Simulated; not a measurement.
A relaxation computed with an electronic-structure code, from input to last step.

```yaml
crystal:
  lattice:
    - [0.0, 2.7722112455, 2.7722112455]
    - [2.7722112455, 0.0, 2.7722112455]
    - [2.7722112455, 2.7722112455, 0.0]
  atoms:
    - { symbol: Cd, position: [0.0, 0.0, 0.0] }
    - { symbol: Cu, position: [0.25, 0.25, 0.25] }
    - { symbol: Cu, position: [0.75, 0.75, 0.75] }
basis:
  ecutwfc: 420
kpoints:
  mp_grid: { grid: [6, 6, 6] }
hamiltonian:
  xc: pbe
scf:
  occupations: { method: gaussian, width: 0.1 }
  lower_state_search: "off"
output:
  forces: true
  stress: true
  eigenvalues: true
relax:
  adjacent_minimum: "off"
  f_tol: 0.04
  max_steps: 70
  cell: { stress_tol: 0.4 }
```

```bash
dft run input.yaml --threads 1 --pin off --max-ram 2560MiB --backend cpu --events-out ev --progress --plain --runs-dir out
```

Theory: DFT PBE, scalar-relativistic, plane waves, PAW.

Of 7 frames 6 are shown, positions in Å and forces in eV/Å; the SCF threshold varies from step to step. Steps run on the plane waves of an earlier cell, with a Pulay correction in the pressure. The basis is chosen afresh for the last frame, the zero of the energies, and at times for earlier ones too; energy and pressure step there, also at an unchanged geometry. Here that happened at step 5 (-6 meV/atom, 0.7 GPa); the frames before carry an error of that size.

```xyz
3
Lattice="0.0000 2.7722 2.7722 2.7722 0.0000 2.7722 2.7722 2.7722 0.0000" Properties=species:S:1:pos:R:3:forces:R:3 pbc="T T T" step=1 free_energy_over_end_meV_per_atom=337.99 pressure_GPa=33.83
Cd    0.0000    0.0000    0.0000    0.0000    0.0000    0.0000
Cu    1.3861    1.3861    1.3861    0.0000    0.0000    0.0000
Cu    4.1583    4.1583    4.1583    0.0000    0.0000    0.0000
3
Lattice="0.0000 2.9104 2.9104 2.9104 0.0000 2.9104 2.9104 2.9104 0.0000" Properties=species:S:1:pos:R:3:forces:R:3 pbc="T T T" step=2 free_energy_over_end_meV_per_atom=54.50 pressure_GPa=9.98
Cd    0.0000    0.0000    0.0000    0.0000    0.0000    0.0000
Cu    1.4552    1.4552    1.4552    0.0000    0.0000    0.0000
Cu    4.3656    4.3656    4.3656    0.0000    0.0000    0.0000
3
Lattice="0.0000 2.9770 2.9770 2.9770 0.0000 2.9770 2.9770 2.9770 0.0000" Properties=species:S:1:pos:R:3:forces:R:3 pbc="T T T" step=3 free_energy_over_end_meV_per_atom=10.67 pressure_GPa=2.76
Cd    0.0000    0.0000    0.0000    0.0000    0.0000    0.0000
Cu    1.4885    1.4885    1.4885    0.0000    0.0000    0.0000
Cu    4.4655    4.4655    4.4655    0.0000    0.0000    0.0000
3
Lattice="0.0000 3.0041 3.0041 3.0041 0.0000 3.0041 3.0041 3.0041 0.0000" Properties=species:S:1:pos:R:3:forces:R:3 pbc="T T T" step=4 free_energy_over_end_meV_per_atom=6.41 pressure_GPa=0.28
Cd    0.0000    0.0000    0.0000    0.0000    0.0000    0.0000
Cu    1.5021    1.5021    1.5021    0.0000    0.0000    0.0000
Cu    4.5062    4.5062    4.5062    0.0000    0.0000    0.0000
3
Lattice="0.0000 3.0041 3.0041 3.0041 0.0000 3.0041 3.0041 3.0041 0.0000" Properties=species:S:1:pos:R:3:forces:R:3 pbc="T T T" step=5 free_energy_over_end_meV_per_atom=0.77 pressure_GPa=1.02
Cd    0.0000    0.0000    0.0000    0.0000    0.0000    0.0000
Cu    1.5021    1.5021    1.5021    0.0000    0.0000    0.0000
Cu    4.5062    4.5062    4.5062    0.0000    0.0000    0.0000
3
Lattice="0.0000 3.0159 3.0159 3.0159 0.0000 3.0159 3.0159 3.0159 0.0000" Properties=species:S:1:pos:R:3:forces:R:3 pbc="T T T" step=7 free_energy_over_end_meV_per_atom=0.00 pressure_GPa=0.17
Cd    0.0000    0.0000    0.0000    0.0000    0.0000    0.0000
Cu    1.5080    1.5080    1.5080    0.0000    0.0000    0.0000
Cu    4.5239    4.5239    4.5239    0.0000    0.0000    0.0000
```

The start puts this composition into another compound's structure type, which needn't suit it. At the end the space group is Fm-3m (tolerance 0.05 Å).

It took 16 s on 1 thread of Arm Neoverse V1, on a shared host, peak memory 0.32 GiB.

The k mesh is coarse.